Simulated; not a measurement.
**Tunnel barriers from complex bands**

Screening note. The current through a thin insulator falls as exp(−2kd), with k the slowest decay constant of states in the gap.

The reference row is sapphire. The Fermi level is put at mid-gap. Of the planes computed for each crystal, the one with the slowest decay is listed. Wanted: the thickness for 6 decades of attenuation, and how many decades a 1.5 nm film gains over the reference.

### Data

Methods, by column (unnamed code with an older set of its potentials): plane, in the cell as filed, gap, decay constant k, slowest state: r²SCAN, complex band structure, on cells taken as filed or relaxed beforehand.

Definitions used: decades per nm = 2k × 10 Å/ln 10 = 8.686 k; thickness = 6/(decades per nm); extra decades of a 1.5 nm film = 1.5 × (row − reference).

| crystal | plane, in the cell as filed | gap on the mesh (eV) | k at mid-gap (1/Å) | planes computed | slowest state | decades per nm | thickness (nm) | decades beyond the reference |
|---|---|---|---|---|---|---|---|---|
| Ca3WO6 (P2₁/c, mP20) | (001) | 3.41 | 0.356 | 1 | at Γ | 3.092 | 1.94 | −0.5 |
| K2WO4 (C2/m, mS28) | (001) | 5.21 | 0.503 | 1 | at Γ | 4.369 | 1.37 | 1.4 |
| Na2WO4 (spinel) | (110) | 5.61 | 0.494 | 3 | at Γ | 4.291 | 1.40 | 1.3 |
| ZnWO4 (P2/c, mP12) | (100) | 3.25 | 0.384 | 4 | off Γ | 3.335 | 1.80 | −0.1 |
| sapphire (α-Al2O3), reference | (100) | 6.76 | 0.394 | 1 | at Γ | 3.422 | 1.75 | 0.0 |
| WCl6 (R-3, hR7) | (001) | 1.87 | 0.242 | 2 | at Γ | 2.102 | 2.85 | −2.0 |

Not checked to be the ambient phase: Ca3WO6 (P2₁/c, mP20); K2WO4 (C2/m, mS28); Na2WO4 (spinel); ZnWO4 (P2/c, mP12); WCl6 (R-3, hR7). Cells under pressure at the level used (negative: too large): Ca3WO6 (P2₁/c, mP20) −7 GPa, ZnWO4 (P2/c, mP12) −3 GPa, sapphire −7 GPa. Spin–orbit coupling is left out unless named; no shift is given for Ca3WO6 (P2₁/c, mP20), K2WO4 (C2/m, mS28), Na2WO4 (spinel), ZnWO4 (P2/c, mP12), WCl6 (R-3, hR7).

### Worked example

The steps for WCl6 (R-3, hR7):

1. decades per nm: 8.686 × 0.242 = 2.102
2. thickness: 6/2.102 = 2.85 nm
3. decades beyond the reference: 1.5 × (2.102 − 3.422) = −2.0

### Result

By decades per nm (highest first): K2WO4 (C2/m, mS28) (4.369 ± 0.26) ≈ Na2WO4 (spinel) (4.291 ± 0.26), sapphire (3.422 ± 0.21) ≈ ZnWO4 (P2/c, mP12) (3.335 ± 0.20) ≈ Ca3WO6 (P2₁/c, mP20) (3.092 ± 0.19), WCl6 (R-3, hR7) (2.102 ± 0.13). The ± follows from allowances picked for this note (decay constant k 6 %), carried to first order and added in quadrature; ≈ joins neighbours closer than their two ± added in quadrature. On this figure 2 of 5 candidates do clearly better than the reference.

Decay constant k rises with gap in these rows (rank correlation 0.71 over 6 rows). The usual reason: in a two-band picture k at mid-gap grows as the square root of gap times mass.

### Caveats

The gaps are the functional's own, as a rule smaller than measured ones, and k shrinks with them; planes not computed could decay more slowly; interface matching and symmetry filtering by the electrodes are not included. Where several phases of a formula are at hand, those over 0.1 eV/atom above the lowest were not drawn (by r²SCAN where it compared them, else by the largest value; a layered or molecular lowest phase counts only with a dispersion term); other phases could lie lower still. Crystals of Pb, Bi, Tl or Hg, those whose gap spin–orbit coupling moves by over 0.3 eV, and those of Te, I or Sb with no such test at hand were not drawn. The rows are a sample and no shortlist: familiar crystals first, some related and some not, whatever their agreement with measurement; tables with many equal figures were not kept. Limits of the draw: gap over 1 eV, no layered crystals, primitive or conventional cells alone; no unfamiliar magnets, and cubic perovskites only if shown or known to be stable. As a rule kept out of such tables: 4f compounds, open-shell compounds run without a Hubbard term, cells found unstable in the tests at hand, cells close to a higher symmetry, and runs set to a pressure or over 12 % in volume from the crystal's fullest run.
